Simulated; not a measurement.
An input:

Input:
```yaml
crystal:
  lattice:
    - [-2.882044306, 2.882044306, 9.7442116791]
    - [2.882044306, -2.882044306, 9.7442116791]
    - [2.882044306, 2.882044306, -9.7442116791]
  atoms:
    - { symbol: Cs, position: [0.3685142588, 0.3685142588, 0.0] }
    - { symbol: Cs, position: [0.6314857412, 0.6314857412, 0.0] }
    - { symbol: Pb, position: [0.0, 0.0, 0.0] }
    - { symbol: I, position: [0.1662535431, 0.1662535431, 0.0] }
    - { symbol: I, position: [0.8337464569, 0.8337464569, 0.0] }
    - { symbol: Cl, position: [0.5, 0.0, 0.5] }
    - { symbol: Cl, position: [0.0, 0.5, 0.5] }
kpoints:
  mp_grid: { grid: [7, 7, 7] }
basis: { xc_grid: 2 }
hamiltonian:
  xc: pbe
  pseudopotentials: { kind: paw }
scf:
  occupations: { method: gaussian, width: 0.01 }
relax:
  f_tol: 0.01
  max_steps: 60
  cell: { stress_tol: 0.004 }
output: { eigenvalues: true }
```

Task: How many symmetry operations and irreducible k-points will the run report?

Result: 16 operations, 40 of 343 k-points.

Task: With a cutoff of 420 eV, how many plane waves at Γ?

Result: 6401.

It took very roughly 5 core-minutes on shared server cores.

Space group I4/mmm. The workflow started from a Materials Project entry (that database holds measured and hypothetical structures alike); the Crystallography Open Database copy checked does not list it. Whether it is the stable phase at ambient conditions was not checked. The PBE relaxation kept the symmetry of its start; whether a distortion lowers the energy is not shown. Spin–orbit coupling is left out wherever it is not named.

Potentials: the later of the program's two PAW sets.

The program is a plane-wave DFT code.
